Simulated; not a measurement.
A: ZrCu5 (space group F-43m), a = 6.7886 Å, b = 6.7886 Å, c = 6.7886 Å, α = 90.00°, β = 90.00°, γ = 90.00°
B: AlN (rock salt), a = b = c = 4.0452 Å, α = β = γ = 90.00°
C: hypothetical Ga (diamond), a = 5.758 Å, b = 5.758 Å, c = 5.758 Å, α = 90.00°, β = 90.00°, γ = 90.00°
D: RhSb3 (space group Im-3), a = 9.248 Å, b = 9.248 Å, c = 9.248 Å, α = 90.00°, β = 90.00°, γ = 90.00°

Scan: energy against volume (even scaling of the relaxed cell, symmetry kept). One method and one kind of scan serve all of them; meshes and ranges differ. In the rock-salt space group AlN isn't among the measured cells at hand, so whether it has been observed is unchecked; the measured ambient cells at hand have space group No. 186 or 216. All were relaxed with their symmetry unable to fall. At this level the bands of RhSb3 touch or barely overlap; measurements give the solid a gap. Ga was placed on the diamond prototype; in this space group it isn't among the measured cells at hand, so it is a hypothetical phase, unless it forms under other conditions. RhSb3 is run without spin polarisation. Spin-orbit coupling is left out. The relaxation of AlN began in Pnma and ended in this group. ZrCu5 is run without spin polarisation.

Question: Order them by bulk modulus (fitted) (lowest first) at the level PBEsol (plane waves to 420 eV, PAW, scalar-relativistic).

Answer: C (42.6 GPa), D (100 GPa), A (159 GPa), B (262 GPa)

(A scan under strain: stresses follow from slopes of the energy per volume, elastic moduli from its curvatures.)
